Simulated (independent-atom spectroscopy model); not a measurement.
Calculated: angle-resolved photoelectron peak ratio of a uniform film on a substrate, with effective attenuation lengths from TPP-2M inelastic mean free paths (nominal band gaps) corrected for elastic scattering by the single-scattering albedo, Dirac-Hartree-Slater cross sections, magic-angle geometry in the dipole approximation. Angles are from the surface normal. Film CdTe (5.71 g/cm³) on GaAs (5.32 g/cm³), photon energy 1253.6 eV, peaks Te 3d5/2 (film) and As 3p3/2 (substrate).

Attenuation lengths: 1.22 nm for the film peak in the film, 1.81 nm for the substrate peak in the film and 1.98 nm in the substrate.

Task: The model is R = R∞·[1 − exp(−d/(L_f cos θ))]/exp(−d/(L_s cos θ)), with L_f and L_s the lengths of the film and substrate peaks in the film, and R∞ = 2.877 the ratio of the two bulk signals. How thick is the film?

| emission angle (°) | film/substrate ratio |
| --- | --- |
| 0 | 10.6 |
| 10 | 10.9 |
| 20 | 11.9 |
| 30 | 13.8 |
| 40 | 17.5 |
| 45 | 20.8 |
| 50 | 25.8 |
| 55 | 34.2 |

Result: d = 2.6 nm. At normal emission 1 − exp(−d/L_f) = 0.881 and exp(−d/L_s) = 0.238, which gives R ≈ 10.6.
